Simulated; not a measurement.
Space group Fd-3m, origin choice 1 (No. 227); a = 6.8544 Å, b = 6.8544 Å, c = 6.8544 Å, α = 90.00°, β = 90.00°, γ = 90.00°

```csv
atom,site,symmetry,x,y,z
Mg,8a,-43m,0.0000,0.0000,0.0000
```

What layers does a cut along (111) meet, and what is the surface unit cell?

Surface mesh 4.847 Å × 4.847 Å, angle 120.0°, area 20.34 Å². The stacking repeats (up to a lateral shift) every 3.957 Å. Layers (atoms within 0.1 Å grouped), per mesh:

```tsv
layer	height (Å)	atoms	gap to next (Å)
1	0.00	Mg	0.99
2	0.99	Mg	2.97
```

Relaxed structure: PBE, not spin-polarised, no dispersion term. This is a model phase: the elements were set into a structure type, and it need not exist. Worked out with spglib and pymatgen to 0.01 Å.
